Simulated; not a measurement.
Ca (nearly bcc (W type), I4/mmm) under volume change, plane-wave PAW r²SCAN, shape and atoms relaxed at each volume.

| V (Å³/atom) | E − E(relaxed) (meV/atom) | P (GPa) |
|---|---|---|
| 39.415 | 21.7 | 1.87 |
| 40.714 | 9.3 | 1.19 |
| 42.013 | … | … |
| 43.313 | 0.0 | 0.00 |
| 44.612 | 2.1 | -0.50 |
| 45.911 | 7.9 | -0.94 |
| 47.211 | … | … |

Some entries are withheld; supply them.


- 47.211, E − E(relaxed) (meV/atom): 17.2
- 47.211, P (GPa): -1.34
- 42.013, E − E(relaxed) (meV/atom): 2.3
- 42.013, P (GPa): 0.56

What does a third-order Birch–Murnaghan fit give for V₀, B₀ and B′?

V₀ = 43.32 Å³/atom, B₀ = 17.5 GPa, B′ = 2.7.

The first step of the workflow began from a Materials Project structure, measured or hypothetical; the Crystallography Open Database files this formula in space group No. 229, but the cells were not matched. It is not the phase usual at ambient conditions (space group No. 225). The cell lies within 0.08 Å of space group Im-3m (bcc (W type)), so the lower symmetry may be a remainder of the relaxation. Symmetry was held in the r²SCAN relaxation; whether a distortion lowers the energy is not shown.

Potentials: the later of the program's two PAW sets.
